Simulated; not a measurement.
Co2N (anti-CdI2 type), relaxed with PBE (plane waves, PAW): a = 2.7954 Å, b = 2.7954 Å, c = 4.1329 Å, α = 90.00°, β = 90.00°, γ = 120.00°.

- ΔH_f (eV/atom): 0.26
- B₀ by P(V) fit (GPa): 186

### Question
The same phase is relaxed and computed with PBEsol in the same code. What are the cell and these values now?

### Answer
a = b = 2.7626 Å, c = 4.0644 Å, α = β = 90.00°, γ = 120.00°.

ΔH_f (eV/atom): 0.12
B₀ by P(V) fit (GPa): 208

Constructed cells (a structure type filled with these elements, in neither database checked): Co2N, anti-CdI2 type. Began spin-polarised and lost the moments: Co2N, anti-CdI2 type with PBE; Co2N, anti-CdI2 type with PBEsol. All cells were relaxed under the symmetry of their starts (and spin orders); stability against distortions was not tested throughout.

Potentials: the earlier of the program's two PAW sets. The files were generated under PBE; for other functionals the program regenerates the frozen cores, and for LDA and PBEsol the local potential too.

The program is a plane-wave DFT code.

Formation energies count from the lowest solids of the elements computed at the same level, not from gases.
